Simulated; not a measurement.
AlCo (CsCl type, space group No. 221) at seven volumes, plane-wave PAW PBEsol, scaled uniformly. One row is withheld.

```csv
V (Å³/atom),P (GPa)
10.230,22.32
10.567,13.67
10.904,6.30
11.241,0.01
11.579,-5.37
11.916,?
12.253,-13.88
```

Fit the shown pressures and predict the withheld one.

Third-order Birch–Murnaghan: P = (3/2)B₀(x^(7/2) − x^(5/2))[1 + (3/4)(B′ − 4)(x − 1)] with x = (V₀/V)^(2/3). Least squares on the six rows gives V₀ = 11.242 Å³/atom, B₀ = 193.5 GPa, B′ = 4.26. At V = 11.916, x = 0.9619 and P = -9.95 GPa. The run itself gave -9.96 GPa.

Space group Pm-3m (CsCl type). The PBEsol relaxation kept the symmetry of its start. The workflow began spin-polarised and lost its moments.

Potentials: the earlier of the program's two PAW sets. The files were generated under PBE; for other functionals the program regenerates the frozen cores, and for LDA and PBEsol the local potential too.
